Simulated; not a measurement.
SiRu:
```xyz
8
Lattice="4.6900 0.0000 0.0000 0.0000 4.6900 0.0000 0.0000 0.0000 4.6900" Properties=species:S:1:pos:R:3 pbc="T T T"
Si     0.7585     1.5865     3.1034
Si     1.5865     3.1034     0.7585
Si     3.1034     0.7585     1.5865
Si     3.9315     3.9315     3.9315
Ru     4.0751     2.9598     1.7301
Ru     2.9598     1.7301     4.0751
Ru     1.7301     4.0751     2.9598
Ru     0.6149     0.6149     0.6149
```

Relaxed with PBEsol. Special points in fractions of this cell's reciprocal vectors: Γ (0.000, 0.000, 0.000); X (0.000, 0.500, 0.000); M (0.500, 0.500, 0.000); R (0.500, 0.500, 0.500); X1 (0.500, 0.000, 0.000).

List the band energies nearest the valence-band maximum at these points for DFT-PBEsol with PAW potentials.

In eV from the valence-band maximum; about four levels below and three above (degenerate sets whole), none deeper than 8.9 eV; points with the same levels are listed once.

```
k                          below                above
-  -----------------------------  -------------------
Γ  -0.47 -0.47 -0.47 -0.29 -0.29       1.07 1.07 1.07
X        -0.89 -0.89 -0.13 -0.13  0.31 0.31 2.32 2.32
M        -1.69 -1.69 -0.84 -0.84  1.06 1.06 1.54 1.54
R        -1.07 -1.07 -1.07 -1.07  0.70 0.70 0.70 0.70
```

Space group P2_13. Symmetry was held in the PBEsol relaxation. The run is not spin-polarised. Scalar-relativistic: spin–orbit coupling is off unless named, which matters more the heavier the elements.

Potentials: the earlier of the program's two PAW sets. The files were generated under PBE; for other functionals the program regenerates the frozen cores, and for LDA and PBEsol the local potential too.
